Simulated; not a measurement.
Relaxed MoSe2 (2H-MoS2 type, space group P6_3/mmc):

```xyz
6
Lattice="3.2278 0.0000 0.0000 -1.6139 2.7954 0.0000 0.0000 0.0000 12.3469" Properties=species:S:1:pos:R:3 pbc="T T T"
Mo     0.0000     1.8636     3.0867
Mo     1.6139     0.9318     9.2602
Se     0.0000     1.8636     7.5897
Se     1.6139     0.9318     1.4163
Se     1.6139     0.9318     4.7572
Se     0.0000     1.8636    10.9307
```

Scan: atom 6 (Se, nearest neighbour Mo at 2.503 Å; its periodic images, 3.2 Å or more away, move with it) is displaced along Cartesian [110], direction (0.707, 0.707, 0.000) in Cartesian axes, by s. The other atoms stay.

Level of theory: PBEsol-D3(BJ) (plane waves to 420 eV, PAW, scalar-relativistic). k mesh 9×9×3 (Γ-centred), Fermi-Dirac smearing 0.05 eV. Energies are smeared free energies. Compression counts positive. MoSe2 is run without spin polarisation. MoSe2 was relaxed with its symmetry unable to fall. ΔE is measured from the undisplaced structure.

Question: What ΔE (meV/cell) and P (GPa) does the calculation give at s (Å) = -0.500, -0.400, 0.200, 0.300, 0.400, 0.500?

Answer: 
```json
[
 {"s (Å)": "-0.500", "ΔE (meV/cell)": "1245", "P (GPa)": "4.03"},
 {"s (Å)": "-0.400", "ΔE (meV/cell)": "787", "P (GPa)": "2.52"},
 {"s (Å)": "0.200", "ΔE (meV/cell)": "168", "P (GPa)": "0.50"},
 {"s (Å)": "0.300", "ΔE (meV/cell)": "363", "P (GPa)": "1.07"},
 {"s (Å)": "0.400", "ΔE (meV/cell)": "616", "P (GPa)": "1.80"},
 {"s (Å)": "0.500", "ΔE (meV/cell)": "914", "P (GPa)": "2.63"}
]
```

(For displaced atoms, the force is minus the slope of the energy, and its curvature is a force constant, which sets phonon frequencies.)
